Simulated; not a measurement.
Li₃Pb and its competing phases

Method: DFT PBE, scalar-relativistic, plane waves, PAW. All cells share a 420 eV cutoff and Γ-centred k meshes spaced at most about 0.3 Å⁻¹ (about 0.25 or finer for metals, 2π included). No spin polarisation.

Formation energies are uncorrected and refer to the elements' standard structures at the same level.

All energies are static (0 K, no zero-point motion). These runs have no spin–orbit coupling, which can matter for Pb.

The competitors are the elements and 5 reference phases of this chemical system (from databases or known types: Li3Pb, Li7Pb2, Li8Pb3, LiPb, LiPb3), relaxed at the same level; some compounds that the Crystallography Open Database lists (Li10Pb3) aren't among them, so the margin is a lower bound.

The candidate was reached from: a relaxed cell, shaken at random and relaxed again.

```cif
data_structure
_symmetry_space_group_name_H-M 'P 1'
_symmetry_Int_Tables_number 1
_cell_length_a 5.3791
_cell_length_b 5.3791
_cell_length_c 5.3791
_cell_angle_alpha 96.543
_cell_angle_beta 96.543
_cell_angle_gamma 96.543
_cell_volume 152.35
loop_
_atom_site_label
_atom_site_type_symbol
_atom_site_fract_x
_atom_site_fract_y
_atom_site_fract_z
_atom_site_occupancy
Li1 Li 0.97069 0.25000 0.52931 1
Li2 Li 0.02931 0.75000 0.47069 1
Li3 Li 0.75000 0.47069 0.02931 1
Li4 Li 0.25000 0.52931 0.97069 1
Li5 Li 0.47069 0.02931 0.75000 1
Li6 Li 0.52931 0.97069 0.25000 1
Pb1 Pb 0.50000 0.50000 0.50000 1
Pb2 Pb 0.00000 0.00000 0.00000 1
```

Q: Is it stable, and against what?

A: Not the lowest form: another structure of the same formula lies lower. Its formation energy is -0.290 eV/atom. The lowest competing phase at this composition is this:

| phase | space group | source | share of atoms | ΔE_f (eV/atom) |
| --- | --- | --- | --- | --- |
| Li3Pb | Fm-3m (No. 225) | COD | 1.0000 | -0.329 |

The candidate lies 39 meV/atom above this phase. Its margin to the true hull is at least that. The candidate matches no cell in the subsets of the Crystallography Open Database and the Materials Project at hand. Such a margin is small enough for a metastable phase. Checks: no imaginary mode at Γ (other wave vectors untested).
